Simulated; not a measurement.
Input file for the program:

Input:
```yaml
crystal:
  lattice:
    - [8.3775732764, 2.0856306366, 0.0]
    - [-8.3775732764, 2.0856306366, 0.0]
    - [-7.3858149322, 0.0, 9.6704371759]
  atoms:
    - { symbol: Bi, position: [0.6978063454, 0.3021936546, 0.0921456117] }
    - { symbol: Bi, position: [0.3021936546, 0.6978063454, 0.9078543883] }
    - { symbol: Bi, position: [0.3883921059, 0.6116078941, 0.6019129407] }
    - { symbol: Bi, position: [0.6116078941, 0.3883921059, 0.3980870593] }
    - { symbol: Se, position: [0.0363267872, 0.9636732128, 0.9413318156] }
    - { symbol: Se, position: [0.9636732128, 0.0363267872, 0.0586681844] }
    - { symbol: Se, position: [0.9148028835, 0.0851971165, 0.4549159067] }
    - { symbol: Se, position: [0.0851971165, 0.9148028835, 0.5450840933] }
    - { symbol: Se, position: [0.6557214531, 0.3442785469, 0.8381301392] }
    - { symbol: Se, position: [0.3442785469, 0.6557214531, 0.1618698608] }
    - { symbol: Se, position: [0.2093245745, 0.7906754255, 0.3445180786] }
    - { symbol: Se, position: [0.7906754255, 0.2093245745, 0.6554819214] }
kpoints:
  mp_grid: { grid: [7, 7, 3] }
hamiltonian:
  xc: r2scan
  dispersion: d4
  pseudopotentials: { kind: paw }
scf:
  occupations: { method: gaussian, width: 0.01 }
relax:
  f_tol: 0.01
  max_steps: 60
  cell: { stress_tol: 0.008 }
output: { eigenvalues: true }
```

Output (shortened):

```
basis.fft_grid_basis auto: the FFT boxes are laid along the combinations [[1, 1, 0], [0, 1, 0], [1, 0, 1]] of the cell's own vectors, 4.171, 8.633 and 9.942 Å …
Pseudopotential: Bi, paw, valence charge 15
Pseudopotential: Se, paw, valence charge 16
Functional definition: r2SCAN
Crystal: 12 atoms, lattice volume = 337.934 Å³
Basis set: ecut = 500 eV, 8589 PW (Γ), FFT grids on a1+a2, a2, a1+a3, exchange–correlation on 128×256×300 points (64 copies of the dense FFT grid, shifted against one another)
Bands: 113, of which v1, the nominal top of the filled ones, is band 94 counted from 1 (93 counted from 0)
Symmetry: 4 space group operations
Space group: C2/m (ITA 12), of the structure as read, at distance tolerance 7.0e-5 Å
k-points: 44 of 147
SCF 1 converged in 8 iterations: F = -93475.028260 eV  dr2 = 5.45e-8
relax step   1: F+E_penalty+E_count = -93475.02826023 eV  Δ(F+E_penalty+E_count) = +0.000e0 eV  max|allowed force component| = 5.912e-3 eV/Å  Δτ_max = 0.0000 Å  P = -0.012 GPa  Ω = 337.934 Å³  (8 SCF iters, dr2 threshold 1.00e-7 eV, accepted)
Crystal: 12 atoms, lattice volume = 337.821 Å³
Basis set: ecut = 500 eV, 8585 PW (Γ), FFT grids on a1+a2, a2, a1+a3, exchange–correlation on 128×256×300 points (64 copies of the dense FFT grid, shifted against one another)
SCF 2 converged in 7 iterations: F = -93475.028251 eV  dr2 = 3.63e-10
relax step   2: F+E_penalty+E_count = -93475.02825086 eV  Δ(F+E_penalty+E_count) = +9.368e-6 eV  max|allowed force component| = 1.149e-2 eV/Å  Δτ_max = 0.0034 Å  P = +0.021 GPa  Ω = 337.821 Å³  energy of the carried Pulay correction = +1.012e-5 eV  (7 SCF …
Crystal: 12 atoms, lattice volume = 337.870 Å³
SCF 3 converged in 9 iterations: F = -93475.028290 eV  dr2 = 1.93e-12
relax step   3: F+E_penalty+E_count = -93475.02829048 eV  Δ(F+E_penalty+E_count) = -3.025e-5 eV  max|allowed force component| = 1.567e-3 eV/Å  Δτ_max = 0.0016 Å  P = +0.002 GPa  Ω = 337.870 Å³  energy of the carried Pulay correction = +5.679e-6 eV  (9 SCF iters, accepted)
Crystal: 12 atoms, lattice volume = 337.870 Å³
SCF 4 converged in 4 iterations: F = -93475.028284 eV  dr2 = 3.96e-13
relax step   4: F+E_penalty+E_count = -93475.02828404 eV  Δ(F+E_penalty+E_count) = +6.444e-6 eV  max|allowed force component| = 1.567e-3 eV/Å  Δτ_max = 0.0000 Å  P = +0.002 GPa  Ω = 337.870 Å³  stress off target by 5.08e-3 GPa  SCF on the basis re-selected at …
SCF converged after 4 iterations
Stability not checked: this state was not tested for a lower state beside it, because too few of the mixer's solves of this state at the end of the SCF gave a …
Free energy (F): -93475.028284 eV
Harris-Foulkes:  -93475.028284 eV  (|F-HF|=2.91e-11)
Internal energy: -93475.028284 eV  (E = F + TS)
E sigma→0 (E₀):  -93475.028284 eV
Fermi energy:    8.948959 eV
--- Per-component energies (eV) ---
  E_band       = -3636.355178
  E_kinetic    = 2147.487113
  E_local      = -26045.430541  (includes V_loc(G=0)·N_el)
  E_nonlocal   = -2506.578789
  E_hartree    = 11843.335168
  E_xc         = -1350.359476
  E_vxc        = -1471.485082  (∫ρ·V_xc dr)
  E_paw        = -58155.637713  (= ΣΔE_a)
  E_vpaw       = 468.729857  (= ΣTr[D̂ρ^β])
  E_aug_tail   = -0.002752  (compensation charges beyond the density's cutoff)
  E_vtau       = 84.254692  (kinetic-family band-sum trace: ∫τ·v_τ [+ j·A + Jᵃ·Aᵃ] dr)
  E_ewald      = -19395.462953
  E_disp       = -1.762368  (pairwise vdW)
  E_core_change = -10.615973  (= ΣΔE_core)
  E_smearing   =  0.000000  (= −TS)
  E_closure    = 0.000000  (closes the sum)
  Σ components = -93475.028284   (vs F -93475.028284, Δ=0.00e0)
--- Forces (eV/Å), atoms counted from 1 ---
  atom   1  Bi    -0.00118379     0.00000000     0.00010905
  atom   2  Bi     0.00118379     0.00000000    -0.00010905
  atom   3  Bi     0.00026985     0.00000000    -0.00156688
  atom   4  Bi    -0.00026985     0.00000000     0.00156688
  atom   5  Se     0.00046025     0.00000000     0.00008220
  atom   6  Se    -0.00046025     0.00000000    -0.00008220
  atom   7  Se     0.00004866     0.00000000     0.00022860
  atom   8  Se    -0.00004866     0.00000000    -0.00022860
  atom   9  Se    -0.00043097     0.00000000     0.00054694
  atom  10  Se     0.00043097     0.00000000    -0.00054694
  atom  11  Se    -0.00084519     0.00000000    -0.00072295
  atom  12  Se     0.00084519     0.00000000     0.00072295
  max |Σ_I F_I| component: 1.08e-19 eV/Å
--- Stress (GPa, compression-positive) ---
        0.002004       0.000000      -0.001767
        0.000000      -0.000365       0.000000
       -0.001767       0.000000       0.004062
  P = ⅓ Tr σ = 0.0019 GPa (0.019 kbar)
--- Band table (eV; the first three rows and the last of 44) ---
  k-point 0: bands = ["-40.2887", "-40.2028", "-40.1959", "-40.1844", "-40.1675", "-40.1623", "-40.1582", "-40.0767", "-40.0617", "-40.0598", "-40.0397", "-40.0333", "-40.0097", "-40.0081", "-40.0072", "-40.0055", "-39.8751", "-39.8732", "-39.8726", …
  k-point 1: bands = ["-40.2887", "-40.2028", "-40.1959", "-40.1844", "-40.1675", "-40.1623", "-40.1582", "-40.0767", "-40.0617", "-40.0598", "-40.0397", "-40.0333", "-40.0097", "-40.0081", "-40.0072", "-40.0055", "-39.8751", "-39.8732", "-39.8726", …
  k-point 2: bands = ["-40.2887", "-40.2027", "-40.1959", "-40.1844", "-40.1675", "-40.1623", "-40.1582", "-40.0767", "-40.0617", "-40.0598", "-40.0397", "-40.0333", "-40.0097", "-40.0081", "-40.0072", "-40.0055", "-39.8751", "-39.8732", "-39.8727", …
  k-point 43: bands = ["-40.2887", "-40.2028", "-40.1959", "-40.1844", "-40.1675", "-40.1623", "-40.1582", "-40.0767", "-40.0617", "-40.0598", "-40.0397", "-40.0333", "-40.0097", "-40.0081", "-40.0072", "-40.0055", "-39.8751", "-39.8732", "-39.8726", …
--- Relaxed structure (3 steps of the walk, 2 accepted, 1 SCFs on fresh bases) ---
  F+E_penalty+E_count = -93475.02828404 eV   max|allowed force component| = 1.567e-3 eV/Å   (the final SCF, on the basis selected at the relaxed cell)
  cell:  # Å, volume = 337.8702 Å³
    - [8.376658906912462, 2.0853516774904217, -0.00030641538098817134]
    - [-8.376658906912462, 2.0853516774904217, 0.00030641538098817134]
    - [-7.38536251083668, 0.0, 9.671234078854365]
  atoms:
    - { symbol: Bi, position: [0.6978104088710662, 0.3021895911289337, 0.09218162053377336] }
    - { symbol: Bi, position: [0.3021895911289337, 0.6978104088710663, 0.9078183794662262] }
    - { symbol: Bi, position: [0.38841314560307744, 0.6115868543969225, 0.6017969257590505] }
    - { symbol: Bi, position: [0.6115868543969225, 0.38841314560307744, 0.39820307424094925] }
    - { symbol: Se, position: [0.03635183107771395, 0.963648168922286, 0.9413477090766728] }
    - { symbol: Se, position: [0.9636481689222859, 0.036351831077713906, 0.05865229092332713] }
    - { symbol: Se, position: [0.9147876882332479, 0.08521231176675204, 0.4548426459799948] }
    - { symbol: Se, position: [0.08521231176675201, 0.914787688233248, 0.5451573540200051] }
    - { symbol: Se, position: [0.6557309154835405, 0.34426908451645927, 0.8382054574451446] }
    - { symbol: Se, position: [0.3442690845164592, 0.6557309154835406, 0.16179454255485523] }
    - { symbol: Se, position: [0.20924794194281718, 0.7907520580571826, 0.3444653688790286] }
    - { symbol: Se, position: [0.7907520580571827, 0.20924794194281715, 0.6555346311209712] }
```

Cost: about 15 core-minutes (a rough figure) on shared cores.

The workflow started from a Materials Project entry (that database holds measured and hypothetical structures alike); the Crystallography Open Database copy checked does not list it. Whether it is the stable phase at ambient conditions was not checked. The cell was relaxed with r²SCAN+D4 under the symmetry of its start; its stability against distortions is not shown here. Spin–orbit coupling is left out wherever it is not named.

Potentials: the later of the program's two PAW sets.

The program is a plane-wave DFT code.
